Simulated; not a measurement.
NbO:
```yaml
crystal:
  lattice:
    - [4.19103, 0.00000, 0.00000]
    - [0.00000, 4.19103, 0.00000]
    - [0.00000, 0.00000, 4.19103]
  atoms:
    - { symbol: Nb, position: [0.00000, 0.50000, 0.50000] }
    - { symbol: Nb, position: [0.50000, 0.00000, 0.50000] }
    - { symbol: Nb, position: [0.50000, 0.50000, 0.00000] }
    - { symbol: O, position: [0.50000, 0.00000, 0.00000] }
    - { symbol: O, position: [0.00000, 0.50000, 0.00000] }
    - { symbol: O, position: [0.00000, 0.00000, 0.50000] }
```

Relaxed with PBEsol. Special points in fractions of this cell's reciprocal vectors: Γ (0.000, 0.000, 0.000); X (0.000, 0.500, 0.000); M (0.500, 0.500, 0.000); R (0.500, 0.500, 0.500).

**Question.** List the band energies nearest the Fermi level at these points for PBEsol with spin–orbit coupling in a plane-wave PAW code.

**Answer.** In eV from the Fermi level; about four levels below and three above (degenerate sets whole), none deeper than 8.9 eV; points with the same levels are listed once.

```json
[
 {"k": "Γ", "below": "-3.61 -3.61 -3.61 -3.61", "above": "0.26 0.26 0.26 0.26"},
 {"k": "X", "below": "-0.87 -0.87 -0.68 -0.68", "above": "0.27 0.27 0.34 0.34"},
 {"k": "M", "below": "-1.45 -1.45 -1.36 -1.36", "above": "0.94 0.94 1.00 1.00"},
 {"k": "R", "below": "-2.37 -2.37 -2.37 -2.37 -2.29 -2.29", "above": "1.02 1.02 2.09 2.09"}
]
```

Space group Pm-3m. The workflow started from an entry of the Crystallography Open Database (COD), which files this formula under 3 space groups. Its standing as an ambient phase is unchecked. The PBEsol relaxation kept the symmetry of its start; of distortions, only those at the zone centre were tested. The run is not spin-polarised. With an odd number of electrons in the cell and no spin polarisation, the count alone makes it a metal.

Potentials: the later of the program's two PAW sets.
